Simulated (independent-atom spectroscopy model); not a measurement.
**Electron backscattering and penetration of YGa₃NiGe**

Material: YGa₃NiGe, density 6.68 g/cm³ (from a DFT-relaxed cell). Monte Carlo simulation with 6000 electron tracks, free-atom Dirac elastic cross sections and the Joy-Luo stopping power; no straggling, secondaries or channelling.

Beam tilt 60° from the normal.

```
beam (keV)  backscatter coefficient  mean exit energy / beam energy  depth holding 99 % of tracks (nm)  median deposition depth (nm)  radius holding 90 % of exits (nm)
        20                     0.52                            0.79                               1200                           330                                790
        25                     0.51                            0.79                               1800                           500                               1100
        30                     0.52                            0.79                               2500                           670                               1500
```

Run: 2.0 s of CPU time on 1 thread of Intel(R) Xeon(R) Processor @ 2.60GHz (shared host), peak memory 0.87 GiB.
